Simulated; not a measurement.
CmTe, relaxed from a CuPt-type start to space group Fm-3m (read at 0.02 Å)

The computed numbers are results of PBEsol, scalar-relativistic (collinear spin) in a plane-wave PAW code at 420 eV, Γ-centred 10×10×10 mesh, 0.05 eV Gaussian smearing; PAW files: the program's generated set soft_2.

```cif
data_structure
_symmetry_space_group_name_H-M 'P 1'
_symmetry_Int_Tables_number 1
_cell_length_a 4.3494
_cell_length_b 4.3494
_cell_length_c 4.3494
_cell_angle_alpha 59.987
_cell_angle_beta 59.987
_cell_angle_gamma 59.987
_cell_volume 58.16
loop_
_atom_site_label
_atom_site_type_symbol
_atom_site_fract_x
_atom_site_fract_y
_atom_site_fract_z
_atom_site_occupancy
Cm1 Cm 0.50000 0.50000 0.50000 1
Te1 Te 0.00000 0.00000 0.00000 1
```

This is a trial structure: such lanthanide and actinide compounds mostly take the rock-salt structure.

Magnetic state: ferromagnetic, site spin moments Cm 6.48 μB.

The cell is relaxed to zero pressure at this level.

Path: Γ–T–H2 | H0–L–Γ–S0 | S2–F–Γ, with Γ = (0.000, 0.000, 0.000), T = (0.500, 0.500, 0.500), H2 = (0.750, 0.250, 0.500), H0 = (0.500, -0.250, 0.250), L = (0.500, 0.000, 0.000), S0 = (0.375, -0.375, 0.000), S2 = (0.625, 0.000, 0.375), F = (0.500, 0.000, 0.500) in reciprocal vectors of the calculation's cell.

Q: Is it a metal or an insulator, and if it has a gap, where are the band edges on this path?

A: A metal: bands cross the Fermi level.

Bands as a text map, energy in eV from the Fermi level (dashes), each leg drawn with the same width, + spin up, o spin down, # both:
```
  5.57 |        ++#+       +#+   +o        + ooooooooooooo     
  5.14 |    o+   + oo    ooo+     o        o ++                
  4.71 |    #o    #oooooooooo     +       o+o  ##+##ooooo#  o  
  4.29 |    ++   o +       +     o #      + + +oooo +++++   +  
  3.86 |   #  o oo##++++++#o#oo  +        +   o++ oo ++++ o    
  3.43 |      #oo+  #    +   #ooo  +o       ooo##+++#+   +     
  3.00 |  o+ o  #o++ o   o++ o# #o  +    o ooo+++##  oooo +o o 
  2.57 |  +   o++#oo#ooooooo#++++oo +o   + o#++++  #+    oo    
  2.14 | o+ oo+ ++ oo#  o#oo +  ++oo +  o+o++#   ++ o+++o  #o+ 
  1.71 |o+ oo++  +++  +++  ++    ++oo+oooo #       ++ooo++++ooo
  1.29 |##o ++     +++++++++         o###o# ++oooooo ##o#o+++ #
  0.86 |#oo##ooooooooooooooooooooo##oo######ooooooooooo#oooo###
  0.43 |oo##oooooooooooooooooooooooo##ooo##ooo#oooooooooooooo#o
  0.00 |+#oooooooooooooooooooooooooooo#+##ooooo++-----------o#+
 -0.43 |                                       oo#         o+  
 -0.86 |+                             +++         ##o     o+  +
 -1.29 | +                           +   +          +#oooo+ ++ 
 -1.71 |  +                          +   +           +++++++ + 
 -2.14 |  ++                        +    ++       +++++        
 -2.57 |ooo++       ++  +++       ++ ooooo+++ ++++ ++     oo#oo
 -3.00 |+++#+++++++++++++++++++++++###++++##++++++#########++#+
 -3.43 |  o oo     oo    oo       o      o oo oooo oo          
 -3.86 |++++++####################++#+++++++############++++#++
 -4.29 |  +o          ooo           +    +o   +###++++++#  o+  
 -4.71 |   +o       o#+++o         #      +   o+++       #o+   
 -5.14 |    +      o+    +#       o        #oo+           +    
 -5.57 |     #    o+       #o    o+         ++                 
 -6.00 |      #oo#+         +#ooo+                             
        Γ      T      HH       L       Γ       SS      F      Γ
```

Without a U the 5f levels of Cm lie too near the Fermi level, so their share of the states there, and what hangs on it, is overstated. No spin–orbit coupling, a notable omission for heavy elements. The run wasn't fully tested for a lower electronic state. Site moments are of spin, integrated over atomic spheres. Only parallel moments were tried, so the real magnetic order may be another.

Run time: a run of the calculation behind this (2 atoms in its input, 2 SCF iterations) took 36 s (wall time) on 4 threads (processor not recorded). The program was a development build.
